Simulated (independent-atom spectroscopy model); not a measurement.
# Angle-resolved photoemission from 2.4 nm Cr on Si

Simulated: angle-resolved photoelectron peak ratio of a uniform film on a substrate, with effective attenuation lengths from TPP-2M inelastic mean free paths (nominal band gaps) corrected for elastic scattering by the single-scattering albedo, Dirac-Hartree-Slater cross sections, magic-angle geometry in the dipole approximation. Angles are from the surface normal. Film Cr (6.54 g/cm³) on Si (2.33 g/cm³), photon energy 1486.7 eV, peaks Cr 2p3/2 (film) and Si 2s (substrate).

Attenuation lengths: 1.33 nm for the film peak in the film, 1.85 nm for the substrate peak in the film and 2.75 nm in the substrate.

The ratio is R = R∞·[1 − exp(−d/(L_f cos θ))]/exp(−d/(L_s cos θ)), with L_f and L_s the first two lengths and R∞ = 5.819 the ratio of the bulk signals, which holds the third.

| emission angle (°) | film/substrate ratio |
| --- | --- |
| 0 | 17.8 |
| 10 | 18.3 |
| 20 | 19.8 |
| 30 | 22.8 |
| 40 | 28.7 |
| 45 | 33.7 |
| 50 | 41.3 |
| 55 | 53.6 |
